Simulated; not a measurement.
# Be3S5: a first pass over candidate cells

Level of theory: DFT PBE, scalar-relativistic, plane waves, PAW. The screen uses 420 eV, coarse Γ-centred meshes (up to 0.6 Å⁻¹ on the start cell), Gaussian smearing of 0.2 eV, tolerances of 0.08 eV/Å and 0.8 GPa and 16 steps at most, with the symmetry of each start kept. No spin polarisation. Energies are free energies per atom, good to about 0.1 eV/atom between metallic cells, end volumes are rough, and groups of ends are read at 0.1 Å.

The candidates are structure types from databases with the species swapped, cells proposed by chemical analogy and random cells on Wyckoff sites, with guessed sizes.

| # | made from | sites | V start (Å³/atom) |
| --- | --- | --- | --- |
| 1 | random sites (R32) | Be 9d; S 9e, 3a, 3b | 18.4 |
| 2 | random sites (R3m) | Be 3a, 3a, 3a; S 9b, 3a, 3a | 17.1 |
| 3 | random sites (I-43m) | Be 6b; S 8c, 2a | 17.8 |
| 4 | random sites (P4mm) | Be 2c, 1a; S 4d, 1a | 17.4 |
| 5 | random sites (R-3m) | Be 9e; S 9d, 3b, 3a | 16.7 |
| 6 | random sites (P3m1) | Be 3d; S 1c, 1a, 1b, 1a, 1b | 16.9 |
| 7 | Ti3Pd5 cell (P4/mmm) | Be 2h, 1b; S 2g, 1a, 2h | 18.2 |
| 8 | random sites (R-3m) | Be 9e; S 9d, 6c | 18.2 |
| 9 | Ce3Pd5 cell (P-62m) | Be 3g; S 3f, 2c | 18.1 |
| 10 | Li3Mg5 cell (I4/mmm) | Be 4c, 2b; S 8f, 2a | 23.3 |
| 11 | Ti3Al5 cell (Pmmm) | Be 2r, 1h; S 1c, 1a, 1f, 2s | 18.3 |
| 12 | proposed by analogy (Cmcm) | Be 8f, 4c; S 8f, 8f, 4c | 16.6 |
| 13 | random sites (P6/mmm) | Be 2c, 1b; S 3f, 2d | 17.4 |
| 14 | Yb3Si5 cell (P-62m) | Be 3f; S 2d, 3g | 20.9 |
| 15 | proposed by analogy (I-4m2) | Be 4e, 2a; S 4f, 4f, 2c | 16.9 |
| 16 | random sites (Cmmm) | Be 4i, 2b; S 2a, 2d, 4k, 2c | 21.1 |
| 17 | random sites (P6/mmm) | Be 3f; S 4h, 1a | 21.2 |
| 18 | V3Rh5 cell (Amm2) | Be 2a, 2b, 2b; S 2a, 4e, 4d | 17.4 |
| 19 | random sites (P4/mmm) | Be 2e, 1b; S 4l, 1a | 17.1 |
| 20 | proposed by analogy (P-43m) | Be 3c; S 1a, 4e | 16.6 |
| 21 | Ga3Pt5 cell (Cmmm) | Be 4j, 2a; S 4e, 2b, 4h | 15.1 |
| 22 | Ti3Al5 cell (P4/mmm) | Be 1b, 1c, 1d; S 4i, 1a | 18.3 |
| 23 | random sites (R32) | Be 9e; S 6c, 9e | 17.3 |
| 24 | random sites (Cmmm) | Be 4f, 2a; S 4e, 4l, 2b | 20.5 |
| 25 | random sites (I4/mmm) | Be 2b, 4c; S 8i, 2a | 19.9 |
| 26 | random sites (P6/mmm) | Be 2c, 1a; S 1b, 4h | 21.2 |
| 27 | random sites (F-43m) | Be 4c, 4d, 4b; S 16e, 4a | 20.1 |
| 28 | random sites (I4/mmm) | Be 4e, 2b; S 8h, 2a | 17.9 |
| 29 | random sites (Fmmm) | Be 8f, 4b; S 8d, 8c, 4a | 20.3 |
| 30 | random sites (P6mm) | Be 2b, 1a; S 3c, 2b | 19.1 |
| 31 | random sites (R-3m) | Be 9d; S 6c, 3b, 6c | 18.7 |
| 32 | random sites (Pm-3m) | Be 3d; S 3c, 1a, 1b | 18.1 |
| 33 | random sites (Cmmm) | Be 4i, 2c; S 4h, 4k, 2b | 18.5 |
| 34 | random sites (P6/mmm) | Be 3g; S 4h, 1b | 18.2 |
| 35 | random sites (Im-3m) | Be 6b; S 8c, 2a | 19.4 |
| 36 | proposed by analogy (I-4m2) | Be 4e, 2a; S 4f, 4f, 2c | 16.9 |

Question: Which candidates end lowest after the short relaxation, and how do the others rank?

Answer: The lowest end has space group I-4m2 (No. 119) and 17.4 Å³/atom; only candidate 36 reaches it. The lowest start before relaxing, candidate 36, is that one. 1 other end lies within 0.1 eV/atom of it, so the top isn't resolved yet.

```
 #  E start (eV/atom)  E end (eV/atom)  end group  V end (Å³/atom)       finished  same end as
36               0.05             0.00      I-4m2             17.4            yes            -
15               0.08             0.04      I-4m2             17.4            yes            -
12               0.50             0.15       Cmcm             20.5  stopped early            -
20               0.57             0.17      P-43m             16.7            yes            -
18               1.51             0.19       Amm2             17.7  stopped early            -
 6               1.74             0.19       P3m1             25.5            yes            -
 5               1.58             0.35      Pm-3m             13.6            yes            -
 8               1.84             0.46       R-3m             15.9            yes            -
23               1.39             0.47        R32             17.6            yes            -
 1               1.23             0.47        R32             14.6            yes            -
 7               1.44             0.48     P4/mmm             15.0            yes            -
19               3.21             0.49     P4/mmm             34.1            yes            -
32               0.76             0.50      Pm-3m             13.7            yes            -
17               0.54             0.51     P6/mmm             20.6            yes            -
34               0.86             0.52     P6/mmm             18.9            yes            -
31               0.87             0.55       R-3m             17.5            yes            -
21               1.32             0.57       Cmmm             15.7  stopped early            -
33               1.26             0.59       Cmmm             20.4            yes            -
 4               1.43             0.61       P4mm             22.4            yes            -
 2               1.28             0.61        R3m             19.3            yes            -
29               1.61             0.72       Fmmm             18.1  stopped early            -
30               1.60             0.83       P6mm             20.9  stopped early            -
14               1.77             0.92      P-62m             17.0            yes            -
 9               1.36             0.92      P-62m             17.0            yes           14
11               1.63             0.94       Pmmm             17.1            yes            -
22               1.67             0.96     P4/mmm             17.3            yes            -
24               1.37             0.97     P4/mmm             19.2            yes            -
28               1.59             1.07     I4/mmm             25.3            yes            -
 3               1.39             1.15      I-43m             14.0            yes            -
25               2.55             1.15     I4/mmm             19.8            yes            -
10               2.03             1.18      Im-3m             13.4            yes            -
35               1.54             1.18      Im-3m             13.4            yes           10
13               2.16             1.21     P6/mmm             23.2            yes            -
26               1.67             1.24     P6/mmm             15.9            yes            -
16               2.06             1.39       Cmmm             23.1            yes            -
27               2.22             1.40      F-43m             23.7            yes            -
```

Energies count from the lowest end; groups are read at 0.1 Å. Cells stopped early, at the step cap or the time limit, are upper bounds. Ends are matched loosely, so a merged end can be a slightly distorted copy, and ends listed apart can be strained forms of one structure.

Weakly bound directions are ill-defined at this level, which has no dispersion term (P3m1), and this can change margins and order among such cells. The runs shown took about 56 CPU minutes on Intel(R) Xeon(R) Processor @ 2.50GHz (Skylake/Cascade Lake), a shared host. Some candidate types were left out of the draw beforehand, so a known form may be missing.
